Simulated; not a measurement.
# GaO5 and its competing phases

Method: DFT PBE, scalar-relativistic, plane waves, PAW. All cells share a 420 eV cutoff and Γ-centred k meshes spaced at most about 0.3 Å⁻¹ (about 0.25 or finer for metals, 2π included). Spin is collinear in cells that carry moments; the others ran without spin or lost their moments.

The zero of energy is the elements' standard structures at the same level (O₂ as a molecule); no fitted shifts are applied.

These are static total energies at zero pressure. No dispersion correction is applied, so the spacing and binding between layers, chains or molecules are poorly described (GaO5 I4/m). Another magnetic order may lie lower.

The competitors are the elements and 3 reference phases of this chemical system (from databases or known types: Ga2O, Ga2O3, GaO), relaxed at the same level; other known phases may be missing.

The candidate was reached from: BiF5 type (I4/m).

Space group I4/m (No. 87). a = 6.087 Å, b = 6.087 Å, c = 3.962 Å, α = 90.00°, β = 90.00°, γ = 90.00°
```csv
atom,site,symmetry,x,y,z
Ga,2a,4/m..,0.0000,0.0000,0.0000
O,8h,m..,0.8433,0.2820,0.0000
O,2b,4/m..,0.0000,0.0000,0.5000
```

The lowest competing mixture at this composition:

```csv
phase,space group,source,share of atoms,ΔE_f (eV/atom)
O₂ gas,-,element,0.5833,0.000
Ga2O3,C2/m (No. 12),Materials Project,0.4167,-1.823
```

Question: What are the hull's energy here, the candidate's formation energy and its margin?

Answer: The hull lies at -0.760 eV/atom, the weighted sum of the last column. The candidate has 0.743 eV/atom, which is 1.50 eV/atom above it. The candidate matches no cell in the subsets of the Crystallography Open Database and the Materials Project at hand. Such a cell could exist only far from equilibrium. It carries parallel moments up to 1.3 μB.
